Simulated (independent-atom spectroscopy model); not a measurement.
# X-ray reflectivity of PbS / GaN / Be / SiC

Simulated: specular X-ray reflectivity by Parratt recursion with Névot-Croce roughness and Henke factors; no beam divergence or background; θ is the grazing angle of incidence, not 2θ. Photon energy 8047.8 eV; layers from the top.

| layer | density (g/cm³) | thickness (nm) | roughness of its top (nm) |
| --- | --- | --- | --- |
| PbS | 6.82 | 22.4 | 0.35 |
| GaN | 5.45 | 5.68 | 0.91 |
| Be | 1.82 | 27.2 | 0.16 |
| SiC | 3.21 | substrate | 0.87 |

```
θ (°)  log₁₀ R
 0.07    -0.02
 0.09    -0.02
 0.11    -0.03
 0.13    -0.04
 0.15    -0.04
 0.17    -0.05
 0.19    -0.06
 0.21    -0.07
 0.23    -0.08
 0.25    -0.10
 0.27    -0.12
 0.29    -0.14
 0.31    -0.19
 0.33    -0.30
 0.35    -0.54
 0.37    -0.84
 0.39    -1.02
 0.41    -0.97
 0.43    -1.18
 0.45    -1.75
 0.47    -1.55
 0.49    -1.41
 0.51    -1.56
 0.53    -1.71
 0.55    -1.88
 0.57    -2.41
 0.59    -2.32
 0.61    -1.85
 0.63    -1.80
 0.65    -2.01
 0.67    -2.28
 0.69    -2.52
 0.71    -3.04
 0.73    -2.81
 0.75    -2.29
 0.77    -2.16
 0.79    -2.30
 0.81    -2.60
 0.83    -2.89
 0.85    -3.25
 0.87    -3.41
 0.89    -2.82
 0.91    -2.55
 0.93    -2.57
 0.95    -2.82
 0.97    -3.17
 0.99    -3.43
 1.01    -3.64
 1.03    -3.36
 1.05    -2.98
 1.07    -2.86
 1.09    -2.99
 1.11    -3.33
 1.13    -3.74
 1.15    -3.87
 1.17    -3.71
 1.19    -3.39
 1.21    -3.17
 1.23    -3.15
 1.25    -3.36
```

The reflectivity stays below one half from 0.35° on. Away from its ends the grid shows 7 minima deeper than 0.02 in log₁₀ R, and log₁₀ R is -3.4 at 1.25°. Above the critical angle this step would barely resolve the fastest fringes.
